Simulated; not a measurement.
Problem. Each is relaxed and computed with PBEsol (plane waves, PAW). Which is the only metal?
A) Mn2Ge, P6_3/mmc (Mn on 2a, Mn on 2d, Ge on 2c)
B) MnSe, I-4m2 (Mn on 2a, Se on 2c)
C) NaF, P6_3/mmc (Na on 2d, F on 2c)
D) Ge3N4, Fd-3m (Ge on 16c, Ge on 8b, N on 32e)

Solution. A, Mn2Ge, P6_3/mmc (Mn on 2a, Mn on 2d, Ge on 2c). Mn2Ge: metal; NaF: gap 5.57 eV (direct); Ge3N4: gap 2.12 eV; MnSe: gap 1.02 eV (indirect). Spin orders computed, not proven ground states: Mn2Ge, P6_3/mmc (Mn on 2a, Mn on 2d, Ge on 2c) ferromagnetic; MnSe, I-4m2 (Mn on 2a, Se on 2c) antiferromagnetic. Typed or built starts, not in the databases checked: NaF, P6_3/mmc (Na on 2d, F on 2c). Not the usual ambient phase: Ge3N4, Fd-3m (Ge on 16c, Ge on 8b, N on 32e), the high-pressure spinel form; NaF, P6_3/mmc (Na on 2d, F on 2c). Standing as an ambient phase not checked: Mn2Ge, P6_3/mmc (Mn on 2a, Mn on 2d, Ge on 2c); MnSe, I-4m2 (Mn on 2a, Se on 2c). All cells were relaxed under the symmetry of their starts (and spin orders); stability against distortions was not tested throughout. Cells of antiferromagnets are given as chemical subcells. Scalar-relativistic: spin–orbit coupling is off unless named, which matters more the heavier the elements.

Potentials: the later of the program's two PAW sets.
